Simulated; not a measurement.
Monolayer Mo₂Cl₂N (M2XT2 MXene (fcc sites)-type, P-3m1 in the vacuum cell, 5 atoms) under equal strain ε along x and y, atoms relaxed, DFT-r²SCAN+D4 with PAW potentials. Strained cells keep size and symmetry, so buckling is not allowed; words on stability below refer to the unstrained layer.

```
ε (%)  tension xx (N/m)
-----  ----------------
-4               -16.51
-2                -7.04
0                  0.00
2                  5.31
4                     ?
```

Problem. Fit the shown tensions and predict the withheld one.

Solution. A parabola gives σ = 0.10 + 310.5ε + (-2600)ε² N/m, whose slope estimates C11 + C12. At ε = 0.04 that is 8.36 N/m. The run itself gave 7.42 N/m.

The layer was typed in or built on a layer type; whether it exists free-standing was not checked. The cell was relaxed with r²SCAN+D4 under the symmetry of its start; whether a distortion lowers the energy is not shown. The workflow began spin-polarised and lost its moments.

Potentials: the later of the program's two PAW sets.
